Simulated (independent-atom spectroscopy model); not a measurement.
Simulated: angle-resolved photoelectron peak ratio of a uniform film on a substrate, with effective attenuation lengths from TPP-2M inelastic mean free paths (nominal band gaps) corrected for elastic scattering by the single-scattering albedo, Dirac-Hartree-Slater cross sections, magic-angle geometry in the dipole approximation. Angles are from the surface normal. Film NbN (7.51 g/cm³) on SiO₂ (2.2 g/cm³), photon energy 1486.7 eV, peaks Nb 3p3/2 (film) and O 1s (substrate).

Attenuation lengths: 1.54 nm for the film peak in the film, 1.34 nm for the substrate peak in the film and 2.59 nm in the substrate.

Task: The model is R = R∞·[1 − exp(−d/(L_f cos θ))]/exp(−d/(L_s cos θ)), with L_f and L_s the lengths of the film and substrate peaks in the film, and R∞ = 1.087 the ratio of the two bulk signals. How thick is the film?

```
emission angle (°)  film/substrate ratio
                 0                  59.9
                10                  63.9
                20                  78.2
                30                   113
                40                   210
```

Result: d = 5.4 nm. At normal emission 1 − exp(−d/L_f) = 0.970 and exp(−d/L_s) = 0.0176, which gives R ≈ 59.9.
